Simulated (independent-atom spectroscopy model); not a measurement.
# Ion backscattering of Cs₂YHgI₆

Material: Cs₂YHgI₆, density 4.429 g/cm³ (from a DFT-relaxed cell). Simulated ion backscattering from a thin film (Rutherford cross sections with L'Ecuyer screening, mean atomic weights, no energy loss or resonances); ideal resolution, and atoms about as light as the ion give no peak.

Conditions: 2 MeV ⁴He ions, scattering angle 165°.

```csv
energy (keV),assignment,relative intensity,kinematic factor,cross section (b/sr)
1675,Y,9.0,0.8377,2.02
1767,I,100.0,0.8833,3.72
1777,Cs,35.9,0.8883,4.01
1849,Hg,37.7,0.9245,8.43
```

Question: How do the shares of the listed intensity compare with the atomic fractions?

Answer: I: 54.7 % of the intensity, 60.0 % of the atoms; Hg: 20.7 % of the intensity, 10.0 % of the atoms; Cs: 19.6 % of the intensity, 20.0 % of the atoms; Y: 4.9 % of the intensity, 10.0 % of the atoms. The Rutherford cross section grows roughly as Z².
